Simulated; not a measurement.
MgF2:
```cif
data_F4Mg2
_chemical_formula_sum 'Mg2 F4'
_space_group_name_H-M_alt 'P42/mnm'
_space_group_IT_number 136
_space_group_name_Hall '-P 4n 2n'
_cell_length_a 4.55701
_cell_length_b 4.55701
_cell_length_c 3.01372
_cell_angle_alpha 90.000
_cell_angle_beta 90.000
_cell_angle_gamma 90.000
loop_
_atom_site_label
_atom_site_type_symbol
_atom_site_symmetry_multiplicity
_atom_site_Wyckoff_symbol
_atom_site_fract_x
_atom_site_fract_y
_atom_site_fract_z
_atom_site_occupancy
Mg1 Mg 2 a 0.00000 0.00000 0.00000 1
F1 F 4 f 0.30300 0.30300 0.00000 1
```

Relaxed at zero pressure with LDA (plane waves, PAW).

Question: The volume is raised by 3 % and shape and atoms relax at that volume. What pressure results, and how do the axes share the change?

Answer: -3.1 GPa; a 1.1 %, b 1.1 %, c 0.8 %; the energy rises by 3 meV/atom.

Question: The gap sampled on the k-mesh is 7.08 eV before. And after?

Answer: 6.88 eV.

Question: Give the new structure.

Answer: 
Space group P4₂/mnm (No. 136); a = b = 4.6055 Å, c = 3.0391 Å, α = β = γ = 90.00°

| atom | site | symmetry | x | y | z |
|---|---|---|---|---|---|
| Mg | 2a | m.mm | 0.0000 | 0.0000 | 0.0000 |
| F | 4f | m.2m | 0.3036 | 0.3036 | 0.0000 |

The phase is kept; no other phase was compared at this pressure.

Space group P4_2/mnm (rutile). The cell was relaxed with LDA under the symmetry of its start.

Potentials: the earlier of the program's two PAW sets. The files were generated under PBE; for other functionals the program regenerates the frozen cores, and for LDA and PBEsol the local potential too.
